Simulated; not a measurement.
**Which starts lead to the lowest Cd₄Se₃ cell?**

The calculation used DFT PBE, scalar-relativistic, plane waves, PAW. The screen uses 420 eV, coarse Γ-centred meshes (up to 0.6 Å⁻¹ on the start cell), Gaussian smearing of 0.2 eV, tolerances of 0.08 eV/Å and 0.8 GPa and 16 steps at most, with the symmetry of each start kept. No spin polarisation. Energies are free energies per atom, good to about 0.1 eV/atom between metallic cells, end volumes are rough, and groups of ends are read at 0.1 Å.

The candidates are structure types from databases with the species swapped, cells proposed by chemical analogy and random cells on Wyckoff sites, with guessed sizes.

```
 #                    made from                             sites  V start (Å³/atom)
 1         Hf4Al3 cell (P6/mmm)                  Cd 2e, 2d; Se 3f               27.3
 2           random sites (R3m)          Cd 9b, 3a; Se 3a, 3a, 3a               28.7
 3          random sites (R-3m)              Cd 3a, 3b, 6c; Se 9e               30.8
 4   proposed by analogy (P3m1)  Cd 1a, 1c, 1b, 1c; Se 1a, 1c, 1b               28.8
 5            W3N4 cell (Pm-3m)                  Cd 1b, 3d; Se 3c               20.9
 6        random sites (P4/mmm)              Cd 2e, 2h; Se 1d, 2f               24.8
 7          random sites (R-3m)              Cd 9d, 3a; Se 3b, 6c               29.5
 8        random sites (P6/mmm)                      Cd 4h; Se 3f               27.0
 9         random sites (Pm-3m)                  Cd 3d, 1a; Se 3c               27.0
10  proposed by analogy (P-3m1)              Cd 2c, 2d; Se 2d, 1a               24.6
11         random sites (P-6m2)          Cd 3j, 1d; Se 1a, 1f, 1e               25.6
12          random sites (R-3m)              Cd 6c, 3a, 3b; Se 9d               29.2
13        random sites (P6/mmm)              Cd 3g, 1b; Se 1a, 2c               30.1
14           random sites (R3m)                  Cd 9b, 3a; Se 9b               30.2
15  proposed by analogy (Pm-3m)                  Cd 1a, 3c; Se 3d               24.6
16          random sites (R-3m)                  Cd 9d, 3a; Se 9e               26.0
17  proposed by analogy (I-43d)                    Cd 16c; Se 12a               24.6
18         random sites (P-6m2)                  Cd 1e, 3j; Se 3k               30.6
19        random sites (P6/mmm)                      Cd 4h; Se 3g               31.6
20          Ge3As4 cell (P-43m)                      Cd 4e; Se 3d               27.5
21        random sites (I4/mmm)                  Cd 8j; Se 4c, 2a               25.2
22        random sites (P6/mmm)              Cd 3f, 1a; Se 2d, 1b               28.3
23          Hf4N3 cell (I4/mmm)              Cd 4e, 4c; Se 4d, 2b               21.7
24            Zr3S4 cell (Cmmm)              Cd 4h, 4i; Se 4f, 2a               24.5
25          Nb4N3 cell (I4/mmm)              Cd 4c, 4e; Se 4d, 2a               23.1
26           Zr3Se4 cell (Cmmm)              Cd 4j, 4g; Se 4e, 2d               25.1
27  proposed by analogy (P-43m)                      Cd 4e; Se 3c               27.9
```

Question: What does the screen give?

Answer: The lowest end has space group P3m1 (No. 156) and 30.0 Å³/atom; only candidate 4 reaches it. The lowest start before relaxing, candidate 4, is that one. 2 other ends lie within 0.1 eV/atom of it, so the top isn't resolved yet.

| # | E start (eV/atom) | E end (eV/atom) | end group | V end (Å³/atom) | finished | same end as |
| --- | --- | --- | --- | --- | --- | --- |
| 4 | 0.01 | 0.00 | P3m1 | 30.0 | yes | - |
| 10 | 0.09 | 0.00 | P-3m1 | 25.7 | yes | - |
| 20 | 0.10 | 0.07 | P-43m | 28.1 | yes | - |
| 27 | 0.13 | 0.07 | P-43m | 27.6 | yes | 20 |
| 26 | 0.17 | 0.11 | Cmmm | 26.6 | yes | - |
| 24 | 0.17 | 0.11 | Cmmm | 26.3 | yes | 26 |
| 5 | 0.40 | 0.14 | Pm-3m | 26.3 | yes | - |
| 15 | 0.16 | 0.14 | Pm-3m | 26.4 | yes | 5 |
| 25 | 0.24 | 0.16 | I4/mmm | 27.3 | yes | - |
| 23 | 0.37 | 0.16 | I4/mmm | 27.5 | yes | 25 |
| 17 | 0.21 | 0.19 | I-43d | 23.4 | yes | - |
| 2 | 5.93 | 0.26 | R3m | 32.0 | stopped early | - |
| 7 | 0.35 | 0.28 | R-3m | 25.0 | yes | - |
| 8 | 5.09 | 0.37 | P6/mmm | 37.7 | yes | - |
| 12 | 0.83 | 0.38 | R-3m | 30.9 | yes | - |
| 18 | 1.66 | 0.39 | P-6m2 | 22.1 | stopped early | - |
| 14 | 2.43 | 0.43 | R3m | 24.3 | yes | - |
| 16 | 0.47 | 0.43 | R-3m | 24.0 | yes | - |
| 3 | 0.79 | 0.44 | R-3m | 26.5 | yes | - |
| 9 | 0.45 | 0.45 | Pm-3m | 27.0 | yes | - |
| 11 | 1.41 | 0.52 | P-6m2 | 33.6 | yes | - |
| 21 | 2.35 | 0.52 | I4/mmm | 32.8 | yes | - |
| 19 | 4.85 | 0.57 | P6/mmm | 39.7 | yes | - |
| 1 | 0.66 | 0.57 | P6/mmm | 24.9 | yes | - |
| 6 | 1.22 | 0.60 | P4/mmm | 34.1 | yes | - |
| 22 | 0.73 | 0.64 | P6/mmm | 23.6 | yes | - |
| 13 | 0.80 | 0.64 | P6/mmm | 23.7 | yes | 22 |

Energies count from the lowest end; groups are read at 0.1 Å. Cells stopped early, at the step cap or the time limit, are upper bounds. Ends are matched loosely, so a merged end can be a slightly distorted copy, and ends listed apart can be strained forms of one structure.

The runs shown took about 16 CPU minutes on Intel(R) Xeon(R) 6975P-C (Granite Rapids), a shared host. Some structure types and database cells were kept out of the candidates from the start, so a known form may be missing.
